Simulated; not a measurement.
ThCoSi in the BaPtSb-type structure

Method: PBEsol, scalar-relativistic; collinear spin; PAW, 420 eV, Γ-centred 10×10×8 mesh, 0.05 eV Gaussian smearing. The datasets are the program's generated set soft_2.

```xyz
3
Lattice="3.9909 0.0000 0.0000 -1.9955 3.4563 0.0000 0.0000 0.0000 4.0590" Properties=species:S:1:pos:R:3 pbc="T T T"
Th    0.0000    0.0000    0.0000
Co    1.9955    1.1521    2.0295
Si    0.0000    2.3042    2.0295
```

This is a trial structure made by placing the elements on a prototype's sites, so it needn't be the stable form.

Magnetic state: non-magnetic, site spin moments none.

Cell and atoms are those of this level's equilibrium.

The cell has space group P-6m2 (read at 0.01 Å). In it the stress is 0.01, 0.01, -0.01, 0.00, 0.00, 0.00 GPa and the largest force component 0.000 eV/Å. Each change below starts from this cell, without further relaxation. Stress is in GPa, positive in compression, in the order xx, yy, zz, yz, xz, xy; energies are counted from the cell above and are free energies with the smearing's entropy, which match forces and stress in a metal.

**Question.** What happens when atom 1 (Th) is moved by 0.12 Å along z?

**Answer.** The energy changes by 35.8 meV per cell, and the force on it along the shift is -0.617 eV/Å (−F/u = 5.14 eV/Å²). Stress: 0.63, 0.63, 0.28, 0.00, 0.00, 0.00.
```
atom  Fx (eV/Å)     Fy      Fz
 Th1      0.000  0.000  -0.617
 Co2      0.000  0.000   0.015
 Si3      0.000  0.000   0.602
```
In a harmonic crystal the energy would rise by −½F·u = ½ × 5.14 × 0.12² eV = 37.0 meV, close to the run's value; the rest is anharmonic or numerical.

**Question.** What stress follows from an engineering strain of 1 % in yy, atoms carried along?

**Answer.** -1.05, -1.87, -1.11, 0.00, 0.00, 0.00 GPa; the energy changes by 3.3 meV per cell.
```
atom  Fx (eV/Å)      Fy     Fz
 Th1      0.000   0.056  0.000
 Co2      0.000  -0.080  0.000
 Si3      0.000   0.024  0.000
```
The change of the stress over the strain gives a clamped-atom stiffness of about 188 GPa for this component, a secant value that lies under the elastic constant in tension and over it in compression, by several per cent for each per cent of strain.
In a harmonic crystal the energy would rise by V(½Cε² − σ₀ε), with σ₀ the stress of the unstrained cell, = 3.3 meV, which matches.

These numbers lack spin–orbit coupling. The starting moments died out; a magnetic state reached from other starts isn't excluded.

Cost: of two of the runs behind this (inputs of 3 atoms), the shorter took 17 s of wall time and the longer 29 s, on 4 threads of Arm Neoverse V1. Of these: PBEsol single point, 17 s. Launch command: `dft run input.yaml --threads 4 --pin off --max-ram 4096MiB --backend cpu --events-out ev --progress --plain --runs-dir out`. The hosts were shared, and the program was a development build.
